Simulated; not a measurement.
Monolayer BiGaSe$_{3}$ (polar In2Se3 (zinc-blende-like, planes Se-Ga-Se-Bi-Se)-type, P3m1 in the vacuum cell, 5 atoms) is relaxed with plane-wave PAW r²SCAN+D4. What in-plane lattice and thickness result?

a = 3.999 Å; 6.89 Å between the outermost nuclei.

Band gap: 0.68 eV (indirect). Valence-band maximum: on the K–Γ line, 69 % of the way from K. Conduction-band minimum: at Γ. Ionisation potential (Kohn–Sham): 6.09 from the upper, 5.24 eV from the lower vacuum level. Electron effective mass, in the valley at Γ: 0.15 mₑ. Hole effective mass, in the valley on the K–Γ line, 69 % of the way from K: 0.78 along x, 1.0 along y (mₑ; x runs along the lattice vector a, and the valley is the one at fractional k = (−0.104, 0.208), so x and y are not its principal axes). Hole effective mass with spin–orbit coupling, in the valley just off the K–Γ line, about 71 % of the way from K: 0.85 along x, 1.1 along y (mₑ; same axes, valley at fractional k = (−0.099, 0.193)). Step of the vacuum level across the layer: 0.85 eV.

The layer was typed in or built on a layer type; whether it exists free-standing was not checked. Symmetry was held in the r²SCAN+D4 relaxation; whether a distortion lowers the energy is not shown. Scalar-relativistic: spin–orbit coupling is off unless named, which matters more the heavier the elements.

Potentials: the later of the program's two PAW sets.
